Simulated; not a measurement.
A starting guess for GeW:

```yaml
crystal:
  lattice:
    - [8.14865, 0.00000, 0.00000]
    - [0.00000, 4.36884, 0.00000]
    - [0.00000, 0.00000, 6.01011]
  atoms:
    - { symbol: W, position: [0.18000, 0.25000, 0.12500] }
    - { symbol: W, position: [0.32000, 0.75000, 0.62500] }
    - { symbol: W, position: [0.82000, 0.75000, 0.87500] }
    - { symbol: W, position: [0.68000, 0.25000, 0.37500] }
    - { symbol: Ge, position: [0.03600, 0.25000, 0.61000] }
    - { symbol: Ge, position: [0.46400, 0.75000, 0.11000] }
    - { symbol: Ge, position: [0.96400, 0.75000, 0.39000] }
    - { symbol: Ge, position: [0.53600, 0.25000, 0.89000] }
```

Problem. What pressure and largest force component does plane-wave PAW PBEsol find here?

Solution. -28.9 GPa and 1.08 eV/Å.

Problem. Cell and atoms are relaxed under the start's symmetry. What changes?

Solution. The volume shrinks by 43.3 % and the energy changes by -2455 meV/atom; space group Pnma. Structure at the end of this first relaxation, on a coarse k-mesh:
```yaml
crystal:
  lattice:
    - [5.78220, 0.00000, 0.00000]
    - [0.00000, 4.36210, 0.00000]
    - [0.00000, 0.00000, 4.81395]
  atoms:
    - { symbol: W, position: [0.18050, 0.25000, 0.15735] }
    - { symbol: W, position: [0.31950, 0.75000, 0.65735] }
    - { symbol: W, position: [0.81950, 0.75000, 0.84265] }
    - { symbol: W, position: [0.68050, 0.25000, 0.34265] }
    - { symbol: Ge, position: [0.04921, 0.25000, 0.66677] }
    - { symbol: Ge, position: [0.45079, 0.75000, 0.16677] }
    - { symbol: Ge, position: [0.95079, 0.75000, 0.33323] }
    - { symbol: Ge, position: [0.54921, 0.25000, 0.83323] }
```

The cell is a constructed one: a structure type filled with these elements; neither database checked (COD, Materials Project) lists it. Whether it is the stable phase at ambient conditions was not checked. The PBEsol (later HSE06) relaxation kept the symmetry of its start; whether a distortion lowers the energy is not shown. The run is not spin-polarised. Spin–orbit coupling is left out wherever it is not named.

Potentials: the later of the program's two PAW sets.
